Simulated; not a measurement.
Hypothetical WSe2 (rutile): energy against volume

hypothetical WSe2 (rutile)

```
CELL_PARAMETERS angstrom
      6.15060     0.00000     0.00000
      0.00000     6.15060     0.00000
      0.00000     0.00000     3.31098
ATOMIC_POSITIONS crystal
  W  0.50000 0.50000 0.50000
  W  0.00000 0.00000 0.00000
  Se 0.78463 0.78463 0.50000
  Se 0.28463 0.71537 0.00000
  Se 0.71537 0.28463 0.00000
  Se 0.21537 0.21537 0.50000
```

This relaxed cell (volume V₀) is scaled evenly in all directions, its shape held. The atoms relax within the cell's symmetry.

Level of theory: PBEsol (plane waves to 420 eV, PAW, scalar-relativistic). k mesh 8×8×14 (Γ-centred), Fermi-Dirac smearing 0.05 eV. E stands for the smeared free energy. Compression counts positive. With the shape held, the modulus is that of even scaling; a crystal free to change shape is softer. Spin-orbit coupling is left out, though W is heavy. WSe2 is run without spin polarisation. WSe2 was placed on the rutile prototype; in this space group it isn't among the measured cells at hand, so it is a hypothetical phase, unless it forms under other conditions; the measured ambient cells at hand have space group No. 194. WSe2 was relaxed with its symmetry unable to fall. The zero of ΔE is the relaxed starting cell.

```
V (Å³/cell)  ΔE (meV/atom)  P (GPa)
-----------  -------------  -------
105.21                 299     33.9
109.22                 178     24.4
113.23                  94     16.5
117.24                  39      9.9
121.25                   9      4.5
125.25                   0      0.0
129.26                   8     -3.7
133.27                  30     -6.7
137.28                  63     -9.1
141.29                 105    -10.9
145.29                 154    -12.3
```

Derived quantities:

- Pressure at the smallest volume = 33.9 GPa
- Energy cost of the largest compression = 299 meV/atom
- Energy cost of the largest expansion = 154 meV/atom
- Bulk modulus at fixed cell shape B₀ (third-order Birch-Murnaghan fit) = 125 GPa
- Pressure derivative B₀′ (fit) = 5.2
- Equilibrium volume of the fit = 20.88 Å³/atom
- Pressure for 5 % compression (fit) = 7.3 GPa

The 11 points together took around 19 core-minutes (rough).

(A scan under strain: stresses follow from slopes of the energy per volume, elastic moduli from its curvatures.)
